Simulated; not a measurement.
# Energy ranking of Zn3Bi2 structures

Computed with DFT PBE, scalar-relativistic, plane waves, PAW. Settings: cutoff 420 eV, Γ-centred meshes spaced at most about 0.3 Å⁻¹, and about 0.25 Å⁻¹ or finer for metals (2π included), Gaussian smearing. No spin polarisation.

The zero of energy is the elements' standard structures at the same level; no fitted shifts are applied.

Temperature and zero-point effects are left out. Larger cells and other orderings weren't all tried, so the list isn't exhaustive. Spin–orbit coupling, which can matter for Bi, is left out. Kohn–Sham gaps at this level usually fall short of measured ones. The missing spin–orbit coupling can work the other way here.

Invented guesses were relaxed alike, and ends that match in structure were merged. ΔE counts from the first row. Coordination counts all near atoms (those within 1.25 times the shortest distance at each site; a plus sign parts nearer from farther groups; a slash parts the counts of unlike sites). The ends were matched against large subsets of the Crystallography Open Database and the Materials Project, so a missing match doesn't prove that a structure is unreported.

```
#        reached from  type and space group  atoms  Å³/atom          coordination  ΔE (meV/atom)  gap on mesh (eV)  in databases
1  Cu3Te2 type (P4mm)         P4mm (No. 99)      5     24.3     Zn 4+5/10, Bi 5/8              0              0.00      no match
2         random cell      P4/mmm (No. 123)      5     24.5  Zn 4/4+2/8+4, Bi 5+5             82              0.00      no match
3  Br2Cl3 type (R-3m)        R-3m (No. 166)      5     32.7            Zn 2, Bi 3            123              0.74      no match
4  Tl2F3 type (Pm-3m)       Pm-3m (No. 221)      5     30.6       Zn 2, Bi 6/12+8            497              0.00      no match
```

The lowest: Space group P4mm (No. 99), tetragonal, a = 4.283 Å, c = 6.627 Å. Zn on a site of symmetry 2mm is surrounded by 2 Zn at 2.73 Å, 2 Bi at 2.85 Å, 4 Zn at 3.03 Å and 2 Bi at 3.09 Å; Zn on a site of symmetry 4mm has 4 Zn at 2.73 Å, 5 Bi at 3.04–3.07 Å and 1 Bi at 3.58 Å; Bi on its first site has 4 Zn at 2.85 Å, 1 Zn at 3.04 Å and 1 Zn at 3.58 Å; around Bi on its second site lie 8 Zn at 3.07–3.09 Å. Its energy over the elements is +0.12 eV/atom. The separate elements lie lower, so it is unstable against them. An observed structure of this formula, if there is one, may be missing.

```
Zn Bi
1.0
     4.28317    0.00000    0.00000
     0.00000    4.28317    0.00000
     0.00000    0.00000    6.62717
Zn Bi
3 2
Direct
  0.50000 0.00000 0.99267
  0.00000 0.50000 0.99267
  0.00000 0.00000 0.24880
  0.00000 0.00000 0.70797
  0.50000 0.50000 0.32788
```

The second: Space group P4/mmm (No. 123), tetragonal, a = 3.625 Å, c = 9.326 Å. Zn on its first site has 8 Bi at 3.07 Å and 4 Zn at 3.63 Å; Zn on its second site is surrounded by 4 Zn at 2.56 Å; Zn on its third site is surrounded by 4 Zn at 2.56 Å and 2 Bi at 2.97 Å; around Bi lie 5 Zn at 2.97–3.07 Å and 1 Bi at 3.39 Å. Counting all near atoms, the first has Zn 4+5/10, Bi 5/8 and the second has Zn 4/4+2/8+4, Bi 5+5. Cells relaxed within their symmetry can be saddle points.

```yaml
crystal:
  lattice:
    - [3.62520, 0.00000, 0.00000]
    - [0.00000, 3.62520, 0.00000]
    - [0.00000, 0.00000, 9.32582]
  atoms:
    - { symbol: Zn, position: [0.00000, 0.00000, 0.00000] }
    - { symbol: Zn, position: [0.00000, 0.00000, 0.50000] }
    - { symbol: Zn, position: [0.50000, 0.50000, 0.50000] }
    - { symbol: Bi, position: [0.50000, 0.50000, 0.18161] }
    - { symbol: Bi, position: [0.50000, 0.50000, 0.81839] }
```

Some candidate types were left out of the draw beforehand, so a known form may be missing.
